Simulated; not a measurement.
LaNiO$_{3}$:
```
CELL_PARAMETERS angstrom
      2.70393     1.56111     4.31647
     -2.70393     1.56111     4.31647
      0.00000    -3.12223     4.31647
ATOMIC_POSITIONS crystal
  La 0.25000 0.25000 0.25000
  La 0.75000 0.75000 0.75000
  Ni 0.00000 0.00000 0.00000
  Ni 0.50000 0.50000 0.50000
  O  0.79792 0.25000 0.70208
  O  0.20208 0.75000 0.29792
  O  0.70208 0.79792 0.25000
  O  0.29792 0.20208 0.75000
  O  0.25000 0.70208 0.79792
  O  0.75000 0.29792 0.20208
```

This is the PBEsol-relaxed structure.

Question: All from the unnamed program at the PBEsol level (PAW), unless another level is named. Estimate the electronic character.

Answer: metallic (no gap).

Question: What about the density of states at the Fermi level?

Answer: 0.40 states/eV per atom (mean over ±0.08 eV).

Question: Give the formation energy from the elements (no fitted shifts).

Answer: -2.21 eV/atom.

Space group R-3c. The workflow started from a Materials Project entry (that database holds measured and hypothetical structures alike); the Crystallography Open Database files this formula in space group No. 167, but the cells were not matched. Whether it is the stable phase at ambient conditions was not checked. The cell was relaxed with PBEsol under the symmetry of its start; of distortions, only those at the zone centre were tested. The workflow began spin-polarised and lost its moments. No Hubbard U is applied. The compound may be a true metal, but semilocal functionals without U, or a wrong spin order, can also close a gap. The references are the lowest solids computed at this level, not always the standard phases (solids in place of the gases). Scalar-relativistic: spin–orbit coupling is off unless named, which matters more the heavier the elements.

Potentials: the earlier of the program's two PAW sets. The files were generated under PBE; for other functionals the program regenerates the frozen cores, and for LDA and PBEsol the local potential too.
